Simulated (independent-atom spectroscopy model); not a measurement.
Calculated with the Sherman equation for a thick sample under monochromatic light: primary fluorescence only, ideal detector. Only a fixed set of main lines is modelled (Kα, Kβ; from Sc Lℓ, Lη, Lα, Lβ1-4,6,15, Lγ1-3; from Gd Mα and Mβ, which are rough), and Siegbahn partners within 80 eV are merged at their weighted mean. Lines under 1 keV or 0.3 % are left out. Conditions: 22.163 keV photons, incidence 30°, take-off 60° from the surface.

Q: Every element of the compound shows at least one peak. Which elements are present, and in what ratio?

```
energy (keV)  relative intensity
       2.050                 2.5
       2.127                 1.3
       8.266                 4.5
       9.362                11.2
       9.443               100.0
       9.876                45.5
       9.975                 1.9
      10.840                 1.6
      10.854                 8.7
      10.980                 7.5
      11.071                78.6
      11.235                 9.2
      11.248                22.2
      12.942                11.2
      13.273                 1.7
      13.361                 1.8
```

A: GePt₂. Assignments: 2.050 Pt Mα1,2, 2.127 Pt Mβ, 8.266 Pt Lℓ, 9.362 Pt Lα2, 9.443 Pt Lα1, 9.876 Ge Kα1,2, 9.975 Pt Lη, 10.840 Pt Lβ6, 10.854 Pt Lβ4, 10.980 Ge Kβ1,3, 11.071 Pt Lβ1, 11.235 Pt Lβ3, 11.248 Pt Lβ2,15, 12.942 Pt Lγ1, 13.273 Pt Lγ2, 13.361 Pt Lγ3. In a thick sample the intensity ratios also depend on absorption in the matrix, so the composition follows only by matching a full calculation.
